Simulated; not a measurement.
The relaxed structure here is a generated cell of GeRh3: the first start was made by a random draw of sites in a space group, and the end was not matched to a known phase here, so it may be hypothetical.

The end point of a relaxation of GeRh3. These are r2SCAN (plane waves to 500 eV, PAW, scalar-relativistic) values and carry that method's errors.

```cif
data_Ge2Rh6
_chemical_formula_sum 'Ge2 Rh6'
_space_group_name_H-M_alt 'P 1'
_space_group_IT_number 1
_cell_length_a 4.43826
_cell_length_b 4.43826
_cell_length_c 9.46216
_cell_angle_alpha 90.000
_cell_angle_beta 90.000
_cell_angle_gamma 120.000
loop_
_space_group_symop_operation_xyz
  'x, y, z'
loop_
_atom_site_label
_atom_site_type_symbol
_atom_site_fract_x
_atom_site_fract_y
_atom_site_fract_z
_atom_site_occupancy
Ge1 Ge 0.33333 0.66667 0.50000 1
Ge2 Ge 0.66667 0.33333 0.50000 1
Rh1 Rh 0.00000 0.00000 0.23659 1
Rh2 Rh 0.00000 0.00000 0.76341 1
Rh3 Rh 0.00000 0.00000 0.00000 1
Rh4 Rh 0.00000 0.00000 0.50000 1
Rh5 Rh 0.33333 0.66667 0.00000 1
Rh6 Rh 0.66667 0.33333 0.00000 1
```

Problem. Find the space group and the Wyckoff positions (tolerance 0.01 Å).

Solution. Space group P6/mmm (No. 191); a = b = 4.4383 Å, c = 9.4622 Å, α = β = 90.00°, γ = 120.00°

```csv
atom,site,symmetry,x,y,z
Ge,2d,-6m2,0.3333,0.6667,0.5000
Rh,2e,6mm,0.0000,0.0000,0.2366
Rh,1a,6/mmm,0.0000,0.0000,0.0000
Rh,1b,6/mmm,0.0000,0.0000,0.5000
Rh,2c,-6m2,0.3333,0.6667,0.0000
```

Problem. Give the shortest distances between elements (the closest pairs, up to four, under 3.6 Å).

Solution. Rh–Rh 2.24 Å; Ge–Rh 2.56 Å; Ge–Ge 2.56 Å.

```yaml
volume_per_atom: 20.18 Å³
band_gap: no gap (metallic)
Density of states at the Fermi level: about 2.0 states/eV/atom (0.05 eV Fermi–Dirac broadening, 12×12×5 k-mesh)
```

No spin polarisation in the result. A magnetic state may lie lower.

The run could not lose the symmetry of its start, so the end can be a saddle point.
